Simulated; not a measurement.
YN (rock salt)

```xyz
2
Lattice="0.0000 2.4281 2.4281 2.4281 0.0000 2.4281 2.4281 2.4281 0.0000" Properties=species:S:1:pos:R:3 pbc="T T T"
Y      2.4281     2.4281     2.4281
N      0.0000     0.0000     0.0000
```

The slice is a {111} plane (indices of the conventional cell) through the point (0.000, 0.000, 0.000) (fractional), spanned by u = [100] and v = [-1 2 0] in vectors of this cell: u (3.43 Å) and v (5.95 Å, at 90° to u). It covers one period; positions are fractions (u, v).

These are PBEsol (plane waves to 420 eV, PAW, scalar-relativistic) values and carry that method's errors. k mesh 12×12×12. Inside the PAW spheres the values are not all-electron values, and peaks at nuclei hang on which shells count as valence. The relaxation of YN began in Pnma and ended in this group. YN is run without spin polarisation. YN was relaxed with its symmetry unable to fall.

Q: Predict the map of the electrostatic potential energy of an electron, from the cell's mean on the slice.

A: 
```
|xxxx8965699xxx|
|xxxx9743479xxx|
|xxx985212589xx|
|x9997310137998|
|88875311135788|
|44566544456654|
|11357888887531|
|0137999x899731|
|12589xxxxx9852|
|3479xxxxxxx974|
|5698xxxxxxx996|
|679xxxxxxxxx97|
|5699xxxxxxx896|
|3479xxxxxxx974|
|12589xxxxx9852|
|0137998x999731|
|11357888887531|
|44566544456654|
|88875311135788|
|x8997310137999|
|xxx985212589xx|
|xxxx9743479xxx|
|xxxx9965698xxx|
|xxxxx97679xxxx|
```
Scale: ten equal steps from 6.07 (start of '0') to 9.59 (end of '9'), in the order '0123456789'. Values: electrostatic potential energy of an electron, from the cell's mean, in eV. The map has 14 points along u (one character each, u = 0 at the left) and 24 along v (v = 0 in the bottom row). Points within 1 Å of a nucleus are blanked (x), as the pseudised field means little there. The zero, the cell's mean, hangs on the PAW cores.
